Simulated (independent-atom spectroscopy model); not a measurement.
**Er₃Co: microprobe k-ratios**

Material: Er₃Co, density 9.607 g/cm³ (from a DFT-relaxed cell). k-ratios are calculated against notional pure-element standards by Monte Carlo with 8000 tracks; absorption is included, secondary fluorescence is not, and H to Be give no line.

Beam 15 keV at normal incidence, take-off angle 40°.

| line | mass share (%) | k-ratio | k / mass fraction | escaping fraction | mean depth (nm) |
| --- | --- | --- | --- | --- | --- |
| Er Lα | 89.5 | 0.868 | 0.97 | 0.97 | 130 |
| Co Kα | 10.5 | 0.125 | 1.19 | 0.96 | 140 |

Run: 0.39 s of CPU time on 1 thread of Intel(R) Xeon(R) Processor @ 2.60GHz (shared host), peak memory 0.87 GiB. The time includes the standards where they had not yet been cached.
